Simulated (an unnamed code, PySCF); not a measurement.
Data sheet of BrCl (SMILES ClBr)

**Molecular properties.** Dipole moment: 0.48 D (B3LYP/def2-TZVPD, PySCF) [1]. Dipole moment: 0.45 D (B3LYP/def2-TZVPD, PySCF) [2]. Dipole moment: 0.49 D (HF/def2-TZVPD, PySCF) [2]. Dipole moment: 0.46 D (PBE/def2-TZVPD, PySCF) [1]. Dipole moment: 0.46 D (r2SCAN/def2-TZVPD, PySCF) [1]. Highest occupied level: -8.13 eV (B3LYP/def2-TZVPD, PySCF) [2]. Highest occupied level: -11.48 eV (HF/def2-TZVPD, PySCF) [2]. Highest occupied level: -7.12 eV (PBE/def2-TZVPD, PySCF) [1]. Highest occupied level: -7.42 eV (r2SCAN/def2-TZVPD, PySCF) [1]. Mean static polarisability: 38.2 bohr³ (B3LYP/def2-TZVPD, PySCF) [2]. Mean static polarisability: 38.6 bohr³ (B3LYP/def2-TZVPD, PySCF) [1]. Mean static polarisability: 36.8 bohr³ (HF/def2-TZVPD, PySCF) [2]. Mean static polarisability: 39.1 bohr³ (PBE/def2-TZVPD, PySCF) [1]. Mean static polarisability: 37.9 bohr³ (r2SCAN/def2-TZVPD, PySCF) [1]. Orbital gap: 4.48 eV (B3LYP/def2-TZVPD, PySCF) [2]. Orbital gap: 11.71 eV (HF/def2-TZVPD, PySCF) [2]. Orbital gap: 2.51 eV (PBE/def2-TZVPD, PySCF) [1]. Orbital gap: 2.88 eV (r2SCAN/def2-TZVPD, PySCF) [1]. Atomisation energy: 55.8 kcal/mol (CCSD(T)/CBS(def2-TZVPP,def2-QZVPP) + [CCSDT(Q) - CCSD(T)]/def2-TZVPP + [CCSDTQ - CCSDT(Q)]/def2-SVP, the unnamed code) [3]. Atomisation energy De: 232.2 kJ/mol (CCSD(T)/CBS(def2-TZVPPD,def2-QZVPPD), the unnamed code) [4]. Dipole moment: 0.52 D (measured (NIST CCCBDB, as tabulated in the package chemicals)) [5]. Vertical electron affinity (to the doublet; negative means unbound): 1.30 eV (CCSD(T)/CBS(def2-TZVPPD,def2-QZVPPD), the unnamed code) [4].

[1] gas phase, geometry B3LYP-D3(BJ)/def2-TZVP. [2] gas phase, geometry PBE0-D3(BJ)/def2-TZVP. [3] electronic, to ground-state atoms. No spin-orbit coupling. [4] geometry B3LYP-D3(BJ)/def2-TZVP (unnamed code). Frozen core, no spin-orbit coupling. [5] gas phase.

Read each number with its level of theory.
